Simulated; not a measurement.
# How far is this TiSi6Mo2 from the hull?

All numbers below come from an electronic-structure code, DFT PBE, scalar-relativistic, plane waves, PAW. Settings: cutoff 420 eV, Γ-centred meshes spaced at most about 0.3 Å⁻¹, and about 0.25 Å⁻¹ or finer for metals (2π included), Gaussian smearing. No spin polarisation.

Formation energies are uncorrected and refer to the elements' standard structures at the same level.

These are static total energies at zero pressure.

The competitors are the elements and 14 reference phases of this chemical system (from databases or known types, among them Si2Mo, Si2Mo3, Si3Mo5, SiMo, SiMo3, Ti3Si, Ti5Si, Ti5Si3), relaxed at the same level; other known phases may be missing.

The candidate was reached from: Ti/Mo ordered on a cell of Si2Mo.

```cif
data_structure
_symmetry_space_group_name_H-M 'Fmmm'
_symmetry_Int_Tables_number 69
_cell_length_a 4.5722
_cell_length_b 7.9536
_cell_length_c 13.6482
_cell_angle_alpha 90.000
_cell_angle_beta 90.000
_cell_angle_gamma 90.000
_cell_volume 496.32
loop_
_atom_site_label
_atom_site_type_symbol
_atom_site_symmetry_multiplicity
_atom_site_Wyckoff_symbol
_atom_site_fract_x
_atom_site_fract_y
_atom_site_fract_z
_atom_site_occupancy
Ti1 Ti 4 a 0.00000 0.00000 0.00000 1
Si1 Si 8 h 0.00000 0.66779 0.00000 1
Si2 Si 16 m 0.50000 0.66590 0.83302 1
Mo1 Mo 8 i 0.50000 0.00000 0.83341 1
```

**Question.** Where does it stand against these competitors?

**Answer.** Not stable. Its formation energy is -0.464 eV/atom. The lowest competing mixture at this composition is this:

| phase | space group | source | share of atoms | ΔE_f (eV/atom) |
| --- | --- | --- | --- | --- |
| Si2Mo | I4/mmm (No. 139) | COD | 0.6667 | -0.494 |
| TiSi2 | Cmcm (No. 63) | Materials Project | 0.3333 | -0.566 |

The mixture lies at -0.518 eV/atom, and the candidate lies 54 meV/atom above it (55 meV/atom from unrounded values). The candidate matches no cell in the subsets of the Crystallography Open Database and the Materials Project at hand. It is metastable at best. Checks: no imaginary mode on a 2×2×2 q mesh.
